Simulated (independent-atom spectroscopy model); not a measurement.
## X-ray reflectivity of VO₂ / Al / Si₃N₄ / SrTiO₃

Simulated: specular X-ray reflectivity by Parratt recursion with Névot-Croce roughness and Henke factors; no beam divergence or background; θ is the grazing angle of incidence, not 2θ. Photon energy 17479.3 eV; layers from the top.

```
 layer  density (g/cm³)  thickness (nm)  roughness of its top (nm)
   VO₂             4.37            5.43                       0.95
    Al             2.48            8.12                       0.12
 Si₃N₄             2.73            5.86                       0.35
SrTiO₃             5.12       substrate                       0.69
```

(θ (°), log₁₀ R): (0.070, -0.01), (0.090, -0.01), (0.110, -0.03), (0.130, -0.34), (0.150, -0.38), (0.170, -0.95), (0.190, -1.70), (0.210, -1.58), (0.230, -1.51), (0.250, -1.72), (0.270, -2.20), (0.290, -2.91), (0.310, -2.82), (0.330, -2.67), (0.350, -2.85), (0.370, -3.35), (0.390, -4.04), (0.410, -3.73), (0.430, -3.63), (0.450, -3.93), (0.470, -4.60), (0.490, -4.11), (0.510, -3.74), (0.530, -3.67), (0.550, -3.83), (0.570, -4.16), (0.590, -4.40), (0.610, -4.27), (0.630, -4.16), (0.650, -4.19), (0.670, -4.37), (0.690, -4.70), (0.710, -5.19), (0.730, -5.83), (0.750, -5.69), (0.770, -5.27), (0.790, -5.05), (0.810, -4.97), (0.830, -5.00), (0.850, -5.12)

The reflectivity stays below one half from 0.13° on. Away from its ends the grid shows 6 minima deeper than 0.02 in log₁₀ R, and log₁₀ R is -5.1 at 0.85°.
